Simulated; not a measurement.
ZrGeTe:
```
CELL_PARAMETERS angstrom
      3.81828     0.00000     0.00000
      0.00000     3.81828     0.00000
      0.00000     0.00000     8.48313
ATOMIC_POSITIONS crystal
  Zr 0.50000 0.00000 0.24812
  Zr 0.00000 0.50000 0.75188
  Ge 0.00000 0.00000 0.00000
  Ge 0.50000 0.50000 0.00000
  Te 0.50000 0.00000 0.62034
  Te 0.00000 0.50000 0.37966
```

Relaxed with LDA.

Decompose the optical modes at the zone centre into irreducible representations, and say which are infrared and Raman allowed.

Point group 4/mmm: Γ_opt = 2A1g + 2A2u + B1g + 3Eg + 2Eu. Infrared: A2u, Eu. Raman: A1g, B1g, Eg.

Assign frequencies (DFPT, plane-wave PAW LDA).

Eg 96, Eu 103, A1g 123, A2u 147, Eg 156, B1g 178, Eu 195, Eg 209, A1g 210, A2u 243 cm⁻¹.

Subscripts of B labels follow the axes of the standard setting.

Space group P4/nmm. The workflow started from a Materials Project entry (that database holds measured and hypothetical structures alike); the Crystallography Open Database files this formula in space group No. 129, but the cells were not matched. Whether it is the stable phase at ambient conditions was not checked. The LDA relaxation kept the symmetry of its start; whether a distortion lowers the energy is not shown. The run is not spin-polarised. As this level gives no gap, phonon frequencies hold no LO–TO term and depend on the k-mesh and smearing (Fermi–Dirac, 0.1 eV here). Spin–orbit coupling is left out wherever it is not named.

Potentials: the later of the program's two PAW sets.
